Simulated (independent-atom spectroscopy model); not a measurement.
X-ray fluorescence of Na₃SbO₃

Material: Na₃SbO₃, density 3.768 g/cm³ (from a DFT-relaxed cell). Simulated primary fluorescence of a thick homogeneous sample (Sherman equation, xraylib cascade cross sections); no secondary enhancement or detector response. Only a fixed set of main lines is modelled (Kα, Kβ; from Sc Lℓ, Lη, Lα, Lβ1-4,6,15, Lγ1-3; from Gd Mα and Mβ, which are rough), and Siegbahn partners within 80 eV are merged at their weighted mean. Lines under 1 keV or 0.3 % are left out.

Conditions: 59.54 keV photons, incidence 90°, take-off 30° from the surface.

```tsv
energy (keV)	assignment	relative intensity	depth (μm)
26.111	Sb Kα2	52.6	170
26.359	Sb Kα1	100.0	170
29.710	Sb Kβ1,3	35.7	220
30.393	Sb Kβ2	7.2	230
```

The depth is the 1/e sampling depth of each line in this geometry.

No peak is listed for Na, O: its lines are not excited, lie outside the range or fall under the cut.
